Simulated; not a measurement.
input.yaml:

```yaml
crystal:
  lattice:
    - [0.0, 3.5770736336, 3.5770736336]
    - [3.5770736336, 0.0, 3.5770736336]
    - [3.5770736336, 3.5770736336, 0.0]
  atoms:
    - { symbol: Th, position: [0.75, 0.75, 0.75] }
    - { symbol: Th, position: [0.5, 0.5, 0.5] }
    - { symbol: Os, position: [0.0, 0.0, 0.0] }
    - { symbol: Os, position: [0.25, 0.25, 0.25] }
basis:
  ecutwfc: 420
  ecutrho_ratio: 4
kpoints:
  mp_grid: { grid: [8, 8, 8] }
hamiltonian:
  xc: lda
scf:
  occupations: { method: gaussian, width: 0.05 }
output:
  forces: true
  stress: true
  eigenvalues: true
```

The cell came from substitution into a structure type; no database entry of this phase was matched, which doesn't show that none exists.

Output, machine lines left out:

```
Pseudopotentials: kind: paw
Pseudopotential: Th, paw, valence charge 12, recommended cutoff 420 eV (normal), Th.paw
Pseudopotential: Os, paw, valence charge 16, recommended cutoff 420 eV (normal), Os.paw
Crystal: 4 atoms, lattice volume = 91.541 Å³
Basis set: ecut = 420 eV, 1807 PW (Γ)
Bands: 34, of which v1, the nominal top of the filled ones, is band 28 counted from 1 (27 counted from 0)
Symmetry: 48 space group operations
Space group: Fd-3m (ITA 227), of the structure as read, at distance tolerance 4.5e-5 Å
k-points: 29 of 512
Initial density: superposition of atomic densities (neutral atoms: chi_scale 0, normalization atom), corrected by the library's trained network
Initial wavefunctions: pseudopotential atomic-orbital guess
Functional: x = slater, c = lda
```

SCF trace (energy estimate counted from the last row):
| iteration | ΔE (eV) | density residual (eV) |
| --- | --- | --- |
| 1 | -0.053 | 5.92e-1 |
| 2 | -4.5e-03 | 7.72e-2 |
| 3 | -2.5e-04 | 2.24e-3 |
| 4 | -1.5e-04 | 1.62e-3 |
| 5 | -3.5e-05 | 4.64e-4 |
| 6 | 2.0e-06 | 3.90e-5 |
| 7 | 0.000 | 2.38e-8 |
| 8 | 0.000 | 2.65e-9 |

```
SCF 1 converged in 8 iterations: F = -47979.819704 eV  dr2 = 2.65e-9
SCF converged after 8 iterations
Free energy (F): -47979.819704 eV
E sigma→0 (E₀):  -47979.815541 eV
Entropy (-TS):   -0.008325 eV (-2.081 meV/atom)
Fermi energy:    17.911466 eV
--- Per-component energies (eV) ---
  E_band       = -284.401415
  E_kinetic    = 1575.488346
  E_local      = -3089.547596  (includes V_loc(G=0)·N_el)
  E_nonlocal   = 334.636592
  E_hartree    = 1173.069732
  E_xc         = -1299.280956
  E_vxc        = -921.504670  (∫ρ·V_xc dr)
  E_paw        = -40876.355581  (= ΣΔE_a)
  E_vpaw       = -529.610661  (= ΣTr[D̂ρ^β])
  E_aug_tail   = -0.000151  (compensation charges beyond the density's cutoff)
  E_ewald      = -5799.028992
  E_core_change = 1.207226  (= ΣΔE_core)
  E_smearing   = -0.008325  (= −TS)
--- Forces (eV/Å), atoms counted from 1 ---
  atom   1  Th     0.00000000     0.00000000     0.00000000
  atom   2  Th     0.00000000     0.00000000     0.00000000
  atom   3  Os     0.00000000     0.00000000     0.00000000
  atom   4  Os     0.00000000     0.00000000     0.00000000
--- Stress (GPa, compression-positive) ---
      -18.444497       0.000000       0.000000
        0.000000     -18.444497       0.000000
        0.000000       0.000000     -18.444497
  P = ⅓ Tr σ = -18.4445 GPa (-184.445 kbar)
```

In short (LDA): pressure -18.4 GPa, gap on the mesh zero (metallic).

It took roughly 12 core-seconds on a shared host.

No spin–orbit coupling, a notable omission for heavy elements.
